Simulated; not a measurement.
Profile along the P–Al line in AlP (zinc blende)

AlP (zinc blende)

```cif
data_AlP
_chemical_formula_sum 'P1 Al1'
_space_group_name_H-M_alt 'P 1'
_space_group_IT_number 1
_cell_length_a 3.87377
_cell_length_b 3.87377
_cell_length_c 3.87377
_cell_angle_alpha 60.000
_cell_angle_beta 60.000
_cell_angle_gamma 60.000
loop_
_space_group_symop_operation_xyz
  'x, y, z'
loop_
_atom_site_label
_atom_site_type_symbol
_atom_site_fract_x
_atom_site_fract_y
_atom_site_fract_z
_atom_site_occupancy
P1 P 0.25000 0.25000 0.25000 1
Al1 Al 0.00000 0.00000 0.00000 1
```

Fields along a shortest P–Al line of a {110} plane (2.37 Å), from P to Al, interpolated on the slice's grid (step about 0.2 Å). Computed with r2SCAN (plane waves to 500 eV, PAW, scalar-relativistic). k mesh 10×10×10. These are valence fields of a PAW run, semicore shells included where kept as valence: close to a nucleus they are smooth pseudo fields. AlP was relaxed with its symmetry unable to fall. The PAW data are the program's earlier set.

```json
[
 {"distance from P (Å)": "0.00", "valence electron density (e/Å³)": "0.04", "electron localisation function": "x", "density of the highest valence band (e/Å³)": "0.000", "density of the lowest conduction band (e/Å³)": "0.002"},
 {"distance from P (Å)": "0.12", "valence electron density (e/Å³)": "0.07", "electron localisation function": "x", "density of the highest valence band (e/Å³)": "0.014", "density of the lowest conduction band (e/Å³)": "0.005"},
 {"distance from P (Å)": "0.24", "valence electron density (e/Å³)": "0.19", "electron localisation function": "x", "density of the highest valence band (e/Å³)": "0.053", "density of the lowest conduction band (e/Å³)": "0.017"},
 {"distance from P (Å)": "0.36", "valence electron density (e/Å³)": "0.39", "electron localisation function": "x", "density of the highest valence band (e/Å³)": "0.108", "density of the lowest conduction band (e/Å³)": "0.034"},
 {"distance from P (Å)": "0.47", "valence electron density (e/Å³)": "0.61", "electron localisation function": "x", "density of the highest valence band (e/Å³)": "0.163", "density of the lowest conduction band (e/Å³)": "0.052"},
 {"distance from P (Å)": "0.59", "valence electron density (e/Å³)": "0.77", "electron localisation function": "0.75", "density of the highest valence band (e/Å³)": "0.202", "density of the lowest conduction band (e/Å³)": "0.062"},
 {"distance from P (Å)": "0.71", "valence electron density (e/Å³)": "0.83", "electron localisation function": "0.89", "density of the highest valence band (e/Å³)": "0.217", "density of the lowest conduction band (e/Å³)": "0.061"},
 {"distance from P (Å)": "0.83", "valence electron density (e/Å³)": "0.79", "electron localisation function": "0.93", "density of the highest valence band (e/Å³)": "0.212", "density of the lowest conduction band (e/Å³)": "0.053"},
 {"distance from P (Å)": "0.95", "valence electron density (e/Å³)": "0.70", "electron localisation function": "0.94", "density of the highest valence band (e/Å³)": "0.193", "density of the lowest conduction band (e/Å³)": "0.044"},
 {"distance from P (Å)": "1.07", "valence electron density (e/Å³)": "0.61", "electron localisation function": "0.94", "density of the highest valence band (e/Å³)": "0.170", "density of the lowest conduction band (e/Å³)": "0.039"},
 {"distance from P (Å)": "1.19", "valence electron density (e/Å³)": "0.52", "electron localisation function": "0.95", "density of the highest valence band (e/Å³)": "0.148", "density of the lowest conduction band (e/Å³)": "0.039"},
 {"distance from P (Å)": "1.30", "valence electron density (e/Å³)": "0.46", "electron localisation function": "0.94", "density of the highest valence band (e/Å³)": "0.128", "density of the lowest conduction band (e/Å³)": "0.042"},
 {"distance from P (Å)": "1.42", "valence electron density (e/Å³)": "0.39", "electron localisation function": "0.94", "density of the highest valence band (e/Å³)": "0.109", "density of the lowest conduction band (e/Å³)": "0.045"},
 {"distance from P (Å)": "1.54", "valence electron density (e/Å³)": "0.33", "electron localisation function": "0.92", "density of the highest valence band (e/Å³)": "0.088", "density of the lowest conduction band (e/Å³)": "0.045"},
 {"distance from P (Å)": "1.66", "valence electron density (e/Å³)": "0.25", "electron localisation function": "0.78", "density of the highest valence band (e/Å³)": "0.064", "density of the lowest conduction band (e/Å³)": "0.042"},
 {"distance from P (Å)": "1.78", "valence electron density (e/Å³)": "0.17", "electron localisation function": "0.42", "density of the highest valence band (e/Å³)": "0.038", "density of the lowest conduction band (e/Å³)": "0.035"},
 {"distance from P (Å)": "1.90", "valence electron density (e/Å³)": "0.11", "electron localisation function": "x", "density of the highest valence band (e/Å³)": "0.017", "density of the lowest conduction band (e/Å³)": "0.027"},
 {"distance from P (Å)": "2.01", "valence electron density (e/Å³)": "0.07", "electron localisation function": "x", "density of the highest valence band (e/Å³)": "0.005", "density of the lowest conduction band (e/Å³)": "0.020"},
 {"distance from P (Å)": "2.13", "valence electron density (e/Å³)": "0.05", "electron localisation function": "x", "density of the highest valence band (e/Å³)": "0.001", "density of the lowest conduction band (e/Å³)": "0.016"},
 {"distance from P (Å)": "2.25", "valence electron density (e/Å³)": "0.05", "electron localisation function": "x", "density of the highest valence band (e/Å³)": "0.000", "density of the lowest conduction band (e/Å³)": "0.014"},
 {"distance from P (Å)": "2.37", "valence electron density (e/Å³)": "0.05", "electron localisation function": "x", "density of the highest valence band (e/Å³)": "0.000", "density of the lowest conduction band (e/Å³)": "0.013"}
]
```

x: too close to a nucleus for the ELF to mean much. Band densities are of whole bands, smooth part only.

Density on the P–Al line (2.37 Å) at its midpoint: 0.52 e/Å³. ELF at that point: 0.9. ELF maximum in the middle third of the P–Al line: 0.95, 1.2 Å from P.
